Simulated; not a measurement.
Input:

Input:
```yaml
crystal:
  lattice:
    - [0.0, 2.09757, 2.09757]
    - [2.09757, 0.0, 2.09757]
    - [2.09757, 2.09757, 0.0]
  atoms:
    - { symbol: P, position: [0.0, 0.0, 0.0] }
    - { symbol: B, position: [0.5, 0.5, 0.5] }
kpoints:
  mp_grid: { grid: [10, 10, 10] }
basis: { xc_grid: 2 }
hamiltonian:
  xc: pbe
  pseudopotentials: { paw: { folder: ./paw }, kind: paw }
scf:
  occupations: { method: gaussian, width: 0.05 }
relax:
  f_tol: 0.02
  max_steps: 150
  cell: {}
output: { eigenvalues: true }
```

Output (shortened):

```
Pseudopotential: P, paw, valence charge 5
Pseudopotential: B, paw, valence charge 3
Functional definition: PBE
Crystal: 2 atoms, lattice volume = 18.458 Å³
Basis set: ecut = 420 eV, 339 PW (Γ), exchange–correlation on 40×40×40 points (8 copies of the dense FFT grid, shifted against one another)
Bands: 8, of which v1, the nominal top of the filled ones, is band 4 counted from 1 (3 counted from 0)
Symmetry: 48 space group operations
Space group: Fm-3m (ITA 225), of the structure as read, at distance tolerance 2.6e-5 Å
k-points: 47 of 1000
SCF 1 converged in 7 iterations: F = -910.240234 eV  dr2 = 1.03e-10
relax step   1: F+E_penalty+E_count = -910.24023448 eV  Δ(F+E_penalty+E_count) = +0.000e0 eV  max|allowed force component| = 0.0 eV/Å  Δτ_max = 0.0000 Å  P = +15.899 GPa  Ω = 18.458 Å³  (7 SCF iters, dr2 threshold 1.00e-7 eV, accepted)
Crystal: 2 atoms, lattice volume = 19.210 Å³
SCF 2 converged in 5 iterations: F = -910.293804 eV  dr2 = 6.30e-9
relax step   2: F+E_penalty+E_count = -910.29380382 eV  Δ(F+E_penalty+E_count) = -5.357e-2 eV  max|allowed force component| = 0.0 eV/Å  Δτ_max = 0.0000 Å  P = +7.353 GPa  Ω = 19.210 Å³  energy of the carried Pulay correction = -3.802e-4 eV  (5 SCF iters, dr2 …
Crystal: 2 atoms, lattice volume = 19.908 Å³
Basis set: ecut = 420 eV, 387 PW (Γ), exchange–correlation on 40×40×40 points (8 copies of the dense FFT grid, shifted against one another)
SCF 3 converged in 5 iterations: F = -910.311113 eV  dr2 = 3.02e-9
relax step   3: F+E_penalty+E_count = -910.31111260 eV  Δ(F+E_penalty+E_count) = -1.731e-2 eV  max|allowed force component| = 0.0 eV/Å  Δτ_max = 0.0000 Å  P = +1.039 GPa  Ω = 19.908 Å³  energy of the carried Pulay correction = -7.196e-4 eV  (5 SCF iters, dr2 …
Crystal: 2 atoms, lattice volume = 20.028 Å³
SCF 4 converged in 4 iterations: F = -910.311490 eV  dr2 = 1.18e-8
relax step   4: F+E_penalty+E_count = -910.31148956 eV  Δ(F+E_penalty+E_count) = -3.770e-4 eV  max|allowed force component| = 0.0 eV/Å  Δτ_max = 0.0000 Å  P = +0.130 GPa  Ω = 20.028 Å³  energy of the carried Pulay correction = -7.765e-4 eV  (4 SCF iters, dr2 …
Crystal: 2 atoms, lattice volume = 20.045 Å³
SCF 5 converged in 3 iterations: F = -910.311489 eV  dr2 = 3.10e-8
relax step   5: F+E_penalty+E_count = -910.31148851 eV  Δ(F+E_penalty+E_count) = +1.047e-6 eV  max|allowed force component| = 0.0 eV/Å  Δτ_max = 0.0000 Å  P = +0.003 GPa  Ω = 20.045 Å³  energy of the carried Pulay correction = -7.847e-4 eV  (3 SCF iters, dr2 …
Crystal: 2 atoms, lattice volume = 20.045 Å³
Basis set: ecut = 420 eV, 387 PW (Γ), exchange–correlation on 48×48×48 points (8 copies of the dense FFT grid, shifted against one another)
SCF 6 converged in 5 iterations: F = -910.312673 eV  dr2 = 2.00e-12
relax step   6: F+E_penalty+E_count = -910.31267329 eV  Δ(F+E_penalty+E_count) = -1.185e-3 eV  max|allowed force component| = 0.0 eV/Å  Δτ_max = 0.0000 Å  P = +0.089 GPa  Ω = 20.045 Å³  stress off target by 8.89e-2 GPa  SCF on the basis re-selected at this …
Crystal: 2 atoms, lattice volume = 20.057 Å³
SCF 7 converged in 3 iterations: F = -910.312671 eV  dr2 = 1.08e-8
relax step   7: F+E_penalty+E_count = -910.31267081 eV  Δ(F+E_penalty+E_count) = +2.476e-6 eV  max|allowed force component| = 0.0 eV/Å  Δτ_max = 0.0000 Å  P = +0.001 GPa  Ω = 20.057 Å³  energy of the carried Pulay correction = -5.853e-6 eV  (3 SCF iters, dr2 …
Crystal: 2 atoms, lattice volume = 20.057 Å³
SCF 8 converged in 5 iterations: F = -910.312671 eV  dr2 = 1.78e-12
relax step   8: F+E_penalty+E_count = -910.31267081 eV  Δ(F+E_penalty+E_count) = -6.406e-10 eV  max|allowed force component| = 0.0 eV/Å  Δτ_max = 0.0000 Å  P = +0.001 GPa  Ω = 20.057 Å³  stress off target by 1.05e-3 GPa  SCF on the basis re-selected at this …
SCF converged after 5 iterations
Stability not checked: this state was not tested for a lower state beside it, because too few of the mixer's solves of this state at the end of the SCF gave a …
Free energy (F): -910.312671 eV
Harris-Foulkes:  -910.312671 eV  (|F-HF|=1.14e-12)
Internal energy: -910.309988 eV  (E = F + TS)
E sigma→0 (E₀):  -910.311329 eV
Entropy (-TS):   -0.002683 eV (-1.342 meV/atom)
Fermi energy:    11.812849 eV
--- Per-component energies (eV) ---
  E_band       = 41.197780
  E_kinetic    = 117.965659
  E_local      = -16.733018  (includes V_loc(G=0)·N_el)
  E_nonlocal   = 40.548634
  E_hartree    = 4.973193
  E_xc         = -106.288925
  E_vxc        = -100.566581  (∫ρ·V_xc dr)
  E_paw        = -635.976710  (= ΣΔE_a)
  E_vpaw       = -9.963303  (= ΣTr[D̂ρ^β])
  E_aug_tail   = 0.000004  (compensation charges beyond the density's cutoff)
  E_ewald      = -314.798824
  E_smearing   = -0.002683  (= −TS)
  E_closure    = 0.000000  (closes the sum)
  Σ components = -910.312671   (vs F -910.312671, Δ=0.00e0)
--- Forces (eV/Å), atoms counted from 1 ---
  atom   1  P      0.00000000     0.00000000     0.00000000
  atom   2  B      0.00000000     0.00000000     0.00000000
  max |Σ_I F_I| component: 0.0 eV/Å
--- Stress (GPa, compression-positive) ---
        0.001054       0.000000       0.000000
        0.000000       0.001054       0.000000
        0.000000       0.000000       0.001054
  P = ⅓ Tr σ = 0.0011 GPa (0.011 kbar)
--- Band table (eV; the first three rows and the last of 47) ---
  k-point 0: bands = ["-5.0746", "11.8953", "11.8953", "11.8953", "18.4702", "19.7462", "19.7462", "19.7462"]
  k-point 1: bands = ["-4.8610", "10.6055", "11.8325", "11.8325", "18.5815", "19.0802", "19.0802", "20.1075"]
  k-point 2: bands = ["-4.2235", "8.0214", "11.7392", "11.7392", "17.0345", "17.0345", "18.0388", "19.9047"]
  k-point 46: bands = ["1.9010", "3.9289", "4.6621", "5.2201", "14.2218", "17.8725", "19.2063", "23.3071"]
--- Relaxed structure (6 steps of the walk, 6 accepted, 2 SCFs on fresh bases) ---
  F+E_penalty+E_count = -910.31267081 eV   max|allowed force component| = 0.0 eV/Å   (the final SCF, on the basis selected at the relaxed cell)
  cell:  # Å, volume = 20.0574 Å³
    - [0.0, 2.1564933010566745, 2.1564933010566745]
    - [2.1564933010566745, 0.0, 2.1564933010566745]
    - [2.1564933010566745, 2.1564933010566745, 0.0]
  atoms:
    - { symbol: P, position: [0.0, 0.0, 0.0] }
    - { symbol: B, position: [0.5000000000000001, 0.5000000000000001, 0.5000000000000001] }
```

Cost: about 7 core-seconds (a rough figure) on shared cores.

The start of the workflow was typed in or built on a structure type; neither database checked (COD, Materials Project) lists it. It is not the phase usual at ambient conditions (space group No. 216). The cell was relaxed with PBE under the symmetry of its start; whether a distortion lowers the energy is not shown. Its formation energy is positive at this level, so the cell may be metastable or incomplete.

Potentials: the earlier of the program's two PAW sets.

The program is a plane-wave DFT code.
